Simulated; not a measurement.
The relaxed structure here is a generated cell of NbRu: the first start was made by placing the elements on the sites of a structure type, and the end was not matched to a known phase here, so it may be hypothetical.

The end point of a relaxation of NbRu. Space group P6₃/mmc (No. 194). These are PBE (plane waves to 420 eV, PAW, scalar-relativistic) values and carry that method's errors.

Space group P6₃/mmc (No. 194); a = 4.317 Å, b = 4.317 Å, c = 5.199 Å, α = 90.00°, β = 90.00°, γ = 120.00°

```csv
atom,site,symmetry,x,y,z
Nb,2d,-6m2,0.6667,0.3333,0.2500
Ru,2c,-6m2,0.3333,0.6667,0.2500
```

```json
{
  "volume_per_atom": "20.98 Å³",
  "density": "7.68 g/cm³",
  "band_gap": "zero (metallic)",
  "Density of states at the Fermi level": "about 0.60 states/eV/atom (0.05 eV Fermi–Dirac broadening, 13×13×9 k-mesh)",
  "shortest_distances": "Nb–Ru 2.49 Å",
  "k-mesh": "13×13×9"
}
```

No spin polarisation in the result.

The run could not lose the symmetry of its start, so the end can be a saddle point.
